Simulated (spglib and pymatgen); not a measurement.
## LaBi: one structure

This cell was written in a non-standard basis with a shifted origin.

```
LaBi
1.0
    8.08763    -1.06802    -0.21680
   -3.97906     0.54629     2.46328
    0.78045    -4.00415    -2.35729
Bi La
1 1
Direct
  0.58391   0.65347   0.01553
  0.08391   0.15347   0.51553
```

Problem. Find the space group, the conventional cell and the occupied Wyckoff positions.

Solution. Cubic, point group m-3m, Pearson symbol cF8, rock salt structure; the primitive cell holds 2 atoms. Sites, in one of the equivalent choices of origin:

Space group Fm-3m (No. 225); a = b = c = 6.6632 Å, α = β = γ = 90.00°

| atom | site | symmetry | x | y | z |
|---|---|---|---|---|---|
| La | 4b | m-3m | 0.5000 | 0.5000 | 0.5000 |
| Bi | 4a | m-3m | 0.0000 | 0.0000 | 0.0000 |

Coordinates from mp-22926 of the Materials Project (computed, not measured). Worked out with spglib and pymatgen to 0.01 Å.
